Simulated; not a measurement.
LaCuO₂:
```xyz
4
Lattice="1.9329 1.1159 5.6778 -1.9329 1.1159 5.6778 0.0000 -2.2319 5.6778" Properties=species:S:1:pos:R:3 pbc="T T T"
La     0.0000     0.0000     8.5167
Cu     0.0000     0.0000     0.0000
O      0.0000     0.0000     1.8146
O      0.0000     0.0000    15.2189
```

Relaxed with PBE. Special points in fractions of this cell's reciprocal vectors: Γ (0.000, 0.000, 0.000); T (0.500, 0.500, 0.500); H2 (0.808, 0.192, 0.500); H0 (0.500, -0.192, 0.192); L (0.500, 0.000, 0.000); S0 (0.346, -0.346, 0.000); S2 (0.654, 0.000, 0.346); F (0.500, 0.000, 0.500).

Q: List the band energies nearest the valence-band maximum at these points for DFT-PBE with PAW potentials.

A: In eV from the valence-band maximum; about four levels below and three above (degenerate sets whole), none deeper than 8.9 eV; points with the same levels are listed once.

| k | below | above |
|---|---|---|
| Γ | -1.07 -1.07 -0.63 -0.63 | 2.79 3.84 4.16 4.16 |
| T | -1.06 -1.06 0.00 0.00 | 3.49 4.17 4.17 |
| H2 | -0.99 -0.37 -0.32 -0.08 | 3.23 3.50 3.96 |
| L | -0.89 -0.36 -0.03 -0.02 | 2.49 3.90 4.01 |
| S0 | -0.99 -0.41 -0.22 -0.11 | 3.16 3.54 3.91 |
| F | -0.89 -0.59 -0.35 -0.20 | 2.94 3.96 4.01 |

Space group R-3m. The first step of the workflow began from a Materials Project structure, measured or hypothetical; the Crystallography Open Database files this formula in space group No. 166, but the cells were not matched. Whether it is the stable phase at ambient conditions was not checked. Symmetry was held in the PBE relaxation; its stability against distortions is not shown here. No spin polarisation was allowed. No Hubbard U is applied. Scalar-relativistic: spin–orbit coupling is off unless named, which matters more the heavier the elements.

Potentials: the later of the program's two PAW sets.
